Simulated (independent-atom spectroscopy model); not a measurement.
## X-ray reflectivity of La₂O₃ / SrTiO₃

Simulated: specular X-ray reflectivity by Parratt recursion with Névot-Croce roughness and Henke factors; no beam divergence or background; θ is the grazing angle of incidence, not 2θ. Photon energy 10000 eV; layers from the top.

| layer | density (g/cm³) | thickness (nm) | roughness of its top (nm) |
| --- | --- | --- | --- |
| La₂O₃ | 6.5 | 2.53 | 0.17 |
| SrTiO₃ | 5.12 | substrate | 0.84 |

(θ (°), log₁₀ R): (0.100, -0.03), (0.150, -0.05), (0.200, -0.07), (0.250, -0.22), (0.300, -1.04), (0.350, -1.43), (0.400, -1.70), (0.450, -1.92), (0.500, -2.10), (0.550, -2.27), (0.600, -2.42), (0.650, -2.56), (0.700, -2.70), (0.750, -2.83), (0.800, -2.95), (0.850, -3.08), (0.900, -3.19), (0.950, -3.31), (1.000, -3.42), (1.050, -3.52), (1.100, -3.62), (1.150, -3.71), (1.200, -3.80), (1.250, -3.89), (1.300, -3.97), (1.350, -4.04), (1.400, -4.11), (1.450, -4.18), (1.500, -4.24), (1.550, -4.30), (1.600, -4.36), (1.650, -4.42), (1.700, -4.48), (1.750, -4.53), (1.800, -4.59), (1.850, -4.64), (1.900, -4.69), (1.950, -4.75), (2.000, -4.80), (2.050, -4.85)

The reflectivity stays below one half from 0.3° on. Away from its ends the grid shows no minima deeper than 0.02 in log₁₀ R, and log₁₀ R is -4.9 at 2.05°.
